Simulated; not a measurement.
NbSiO: computed property card

NbSiO:
```xyz
6
Lattice="3.2675 0.0000 0.0000 0.0000 3.2675 0.0000 0.0000 0.0000 6.8941" Properties=species:S:1:pos:R:3 pbc="T T T"
Nb     0.0000     1.6337     4.8330
Nb     1.6337     0.0000     2.0612
Si     0.0000     0.0000     0.0000
Si     1.6337     1.6337     0.0000
O      1.6337     0.0000     4.2029
O      0.0000     1.6337     2.6913
```

Space group P4/nmm (No. 129); conventional cell a = b = 3.2675 Å, c = 6.8941 Å, α = β = γ = 90.00°.

Method: DFT-r²SCAN with PAW potentials. Geometry: relaxed at this level of theory. Other levels are named where they apply.

**Cell and energy**

| Quantity | Value |
|---|---|
| Volume per atom | 12.27 Å³ |
| Density | 6.18 g/cm³ |
| Formation energy from the elements (no fitted shifts) | -1.20 eV/atom |

**Electronic structure**

| Quantity | Result |
|---|---|
| Electronic character | metallic (no gap) |
| Density of states at the Fermi level | 0.54 states/eV per atom (mean over ±0.08 eV) |
| Gap with spin–orbit coupling | none (metallic) |

**Magnetism**

| Quantity | Value |
|---|---|
| Magnetic order | non-magnetic (starting moments vanished) |

**Mechanics**

| Property | Result |
|---|---|
| Bulk modulus (Birch–Murnaghan fit) | 203 GPa |
| Pressure derivative B′ | 4.6 |

**Charges**

| Property | Value |
|---|---|
| Bader charges | Nb +1.66, Si -0.36, O -1.30 e |

The start of the workflow was typed in or built on a structure type; neither database checked (COD, Materials Project) lists it. Its standing as an ambient phase is unchecked. Symmetry was held in the r²SCAN relaxation; its stability against distortions is not shown here. The workflow began spin-polarised and lost its moments. The references are the lowest solids computed at this level, not always the standard phases (solids in place of the gases). Scalar-relativistic: spin–orbit coupling is off unless named, which matters more the heavier the elements.

Potentials: the earlier of the program's two PAW sets. The files were generated under PBE; for other functionals the program regenerates the frozen cores, and for LDA and PBEsol the local potential too.
